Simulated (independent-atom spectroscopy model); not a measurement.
X-ray reflectivity of WS₂ / ZnO / Cu / Pt / SiC

Simulated: specular X-ray reflectivity by Parratt recursion with Névot-Croce roughness and Henke factors; no beam divergence or background; θ is the grazing angle of incidence, not 2θ. Photon energy 10000 eV; layers from the top.

```
layer  density (g/cm³)  thickness (nm)  roughness of its top (nm)
  WS₂             7.28            18.6                       0.33
  ZnO             5.37            14.6                       0.85
   Cu             8.45            6.25                       0.18
   Pt            21.07            9.13                       0.93
  SiC             3.21       substrate                       0.93
```

```
θ (°)  log₁₀ R
 0.07    -0.01
 0.09    -0.01
 0.11    -0.02
 0.13    -0.02
 0.15    -0.03
 0.17    -0.03
 0.19    -0.04
 0.21    -0.05
 0.23    -0.06
 0.25    -0.09
 0.27    -0.22
 0.29    -0.30
 0.31    -0.65
 0.33    -1.00
 0.35    -0.57
 0.37    -1.43
 0.39    -0.74
 0.41    -0.64
 0.43    -1.24
 0.45    -0.91
 0.47    -0.90
 0.49    -1.42
 0.51    -1.07
 0.53    -1.14
 0.55    -2.01
 0.57    -2.08
 0.59    -1.95
 0.61    -2.26
 0.63    -2.22
 0.65    -2.86
 0.67    -2.23
 0.69    -1.77
 0.71    -1.92
 0.73    -2.72
 0.75    -2.37
 0.77    -2.16
 0.79    -2.63
 0.81    -4.42
 0.83    -2.86
 0.85    -3.05
 0.87    -3.66
 0.89    -2.94
 0.91    -2.96
 0.93    -3.70
 0.95    -3.52
 0.97    -3.32
 0.99    -3.91
 1.01    -3.43
 1.03    -3.10
 1.05    -3.45
```

The reflectivity stays below one half from 0.29° on. Away from its ends the grid shows 12 minima deeper than 0.02 in log₁₀ R, and log₁₀ R is -3.5 at 1.05°. Above the critical angle this step would barely resolve the fastest fringes.
